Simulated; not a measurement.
## Bi₂S₃: field gradients at two levels of theory

Cell: a Materials Project structure (computed, not necessarily an observed phase), atoms as given.

Space group Pnma (No. 62); a = 11.5936, b = 3.9978, c = 11.1606 Å.

| site | Wyckoff | site symmetry | x | y | z |
| --- | --- | --- | --- | --- | --- |
| Bi1 | 4c | .m. | 0.0176 | 0.2500 | 0.3263 |
| Bi5 | 4c | .m. | 0.1565 | 0.7500 | 0.0326 |
| S9 | 4c | .m. | 0.4518 | 0.7500 | 0.3712 |
| S13 | 4c | .m. | 0.1216 | 0.7500 | 0.4436 |
| S17 | 4c | .m. | 0.7106 | 0.2500 | 0.3087 |

One atom of each set is listed.

First run. Method: Kohn–Sham DFT, PBE, plane waves and PAW, scalar-relativistic, 420 eV cutoff, Γ-centred 3×7×3 k-points, Fermi–Dirac smearing 0.01 eV.

```tsv
site	V_zz (10²¹ V/m²)	η
Bi1	-11.00	0.79
Bi5	-21.9	0.11
S9	4.92	0.82
S13	-9.30	0.27
S17	-3.24	0.40
```

Second run. The same atoms and settings, except that the functional is r2SCAN and the cutoff is 500 eV.

Problem. Given the first result, estimate the second.

Solution. 

```csv
site,V_zz,η,change of V_zz
Bi1,-12.61,0.81,-1.61
Bi5,-25.0,0.11,-3.10
S9,5.31,0.73,+0.39
S13,-9.39,0.29,-0.09
S17,-3.37,0.31,-0.13
```

The largest change of V_zz is on Bi5, from -21.9 to -25.0. In per cent, |V_zz| changes by +14 to +15 on Bi, +1 to +8 on S (all sites that start above 0.5).

Spin–orbit coupling is left out, which by the program's warning shifts gradients at and beside heavy atoms such as Bi by some per cent, and by up to a factor of two.

Run times: of two timed runs behind this (inputs of 20 atoms), the shorter took 33 s of wall time and the longer 59 s, on 4 threads of Arm Neoverse V1. Launch command: `dft run input.yaml --threads 4 --pin off --max-ram 8192MiB --backend cpu --events-out ev --progress --plain --runs-dir out`. The hosts were shared, so the times are rough. The program was a development build.
